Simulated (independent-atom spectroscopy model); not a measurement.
X-ray reflectivity of W / TiO₂ / In / B₄C / Si

Calculated: specular X-ray reflectivity by Parratt recursion with Névot-Croce roughness and Henke factors; no beam divergence or background; θ is the grazing angle of incidence, not 2θ. Photon energy 10000 eV; layers from the top.

```tsv
layer	density (g/cm³)	thickness (nm)	roughness of its top (nm)
W	17.57	4.2	0.6
TiO₂	4.06	15	0.26
In	6.73	11.2	0.5
B₄C	2.27	3.7	0.33
Si	2.33	substrate	0.61
```

(θ (°), log₁₀ R): (0.070, -0.01), (0.090, -0.01), (0.110, -0.02), (0.130, -0.02), (0.150, -0.03), (0.170, -0.03), (0.190, -0.04), (0.210, -0.04), (0.230, -0.06), (0.250, -0.11), (0.270, -0.43), (0.290, -0.15), (0.310, -0.17), (0.330, -0.30), (0.350, -0.53), (0.370, -0.49), (0.390, -0.45), (0.410, -0.53), (0.430, -0.66), (0.450, -0.70), (0.470, -0.68), (0.490, -0.73), (0.510, -0.88), (0.530, -1.10), (0.550, -1.21), (0.570, -1.14), (0.590, -1.11), (0.610, -1.19), (0.630, -1.37), (0.650, -1.58), (0.670, -1.67), (0.690, -1.69), (0.710, -1.76), (0.730, -1.95), (0.750, -2.26), (0.770, -2.45), (0.790, -2.36), (0.810, -2.29), (0.830, -2.39), (0.850, -2.69), (0.870, -3.31), (0.890, -5.47), (0.910, -3.97), (0.930, -3.80), (0.950, -4.39), (0.970, -4.62), (0.990, -3.66), (1.010, -3.38), (1.030, -3.42), (1.050, -3.68)

The reflectivity stays below one half from 0.35° on. Away from its ends the grid shows 6 minima deeper than 0.02 in log₁₀ R, and log₁₀ R is -3.7 at 1.05°.
